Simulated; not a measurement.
# Structure search for AsSe2

Theory: DFT PBE, scalar-relativistic, plane waves, PAW. Settings: cutoff 420 eV, Γ-centred meshes spaced at most about 0.3 Å⁻¹, and about 0.25 Å⁻¹ or finer for metals (2π included), Gaussian smearing. No spin polarisation.

The zero of energy is the elements' standard structures at the same level; no fitted shifts are applied.

These are static total energies at zero pressure. The comparison covers the computed candidates alone. For metals, differences of a few meV/atom aren't resolved. No dispersion correction is applied, so the spacing and binding between layers, chains or molecules are poorly described (R-3m, P-3m1, P-4m2, P6_3/mmc, I4/mmm), and this can change margins and order among such cells. In R-3m, P-3m1, P-4m2, Fm-3m, I4/mmm and others an odd number of electrons in the primitive cell allows no gap without spin; a larger cell or a magnetic state could open one. The reference forms of As and Se are held partly by dispersion forces, which this level lacks.

Invented guesses were relaxed alike, and ends that match in structure were merged. ΔE counts from the first row. Coordination counts Se atoms around As (those within 1.25 times the shortest such distance or 1.15 times the sum of covalent radii, 1.27 where that leaves under three; the shortest distance is added where it exceeds 1.18 times the sum of covalent radii). The ends were matched against large subsets of the Crystallography Open Database and the Materials Project, so a missing match doesn't prove that a structure is unreported.

```tsv
#	reached from	type and space group	atoms	Å³/atom	coordination	ΔE (meV/atom)	gap on mesh (eV)	in databases	checks
1	cadmium chloride type (R-3m)	cadmium chloride, R-3m (No. 166)	3	24.3	As 6	0	0.00	no match	-
2	Te2Au type (P-3m1)	cadmium iodide, P-3m1 (No. 164)	3	25.3	As 6	5	0.00	no match	no imaginary mode on a 2×2×1 q mesh
3	Ta2H type (C222), changed on relaxing	P-4m2 (No. 115)	3	26.4	As 4	140	0.00	no match	-
4	Te2W type (P6_3/mmc)	2H molybdenite, P6_3/mmc (No. 194)	6	25.2	As 6	205	0.00	no match	-
5	Al2Pt type (Fm-3m)	fluorite, Fm-3m (No. 225)	3	23.8	As 8 from 2.9 Å	322	0.00	no match	-
6	HoAg2 type (I4/mmm)	I4/mmm (No. 139)	3	21.0	As 8 from 2.9 Å	416	0.00	no match	-
7	DyGa2 type (P6/mmm)	P6/mmm (No. 191)	3	20.6	As 12 from 3.2 Å	625	0.00	no match	-
8	ScCo2 type (Fd-3m)	Fd-3m (No. 227)	6	21.3	As 12 from 3.3 Å	897	0.00	no match	-
```

The first two are tied within the noise. The first: Space group R-3m (No. 166), trigonal, a = 3.653 Å, c = 18.911 Å. Around As lie 6 Se at 2.63 Å; Se has 3 As at 2.63 Å. Its energy over the elements is −0.01 eV/atom. The formation energy is too near zero to say whether this cell lies below the elements. An observed structure of this formula, if there is one, may be missing.

```xyz
3
Lattice="1.8266 1.0546 6.3038 -1.8266 1.0546 6.3038 0.0000 -2.1092 6.3038" Properties=species:S:1:pos:R:3 pbc="T T T"
As    0.0000    0.0000    0.0000
Se    0.0000    0.0000   14.1858
Se    0.0000    0.0000    4.7257
```

The second: Space group P-3m1 (No. 164), trigonal, a = 3.648 Å, c = 6.577 Å. As is surrounded by 6 Se at 2.63 Å; Se is surrounded by 3 As at 2.63 Å. Counting Se atoms around As, the first and the second both have As 6. Cells relaxed within their symmetry can be saddle points.
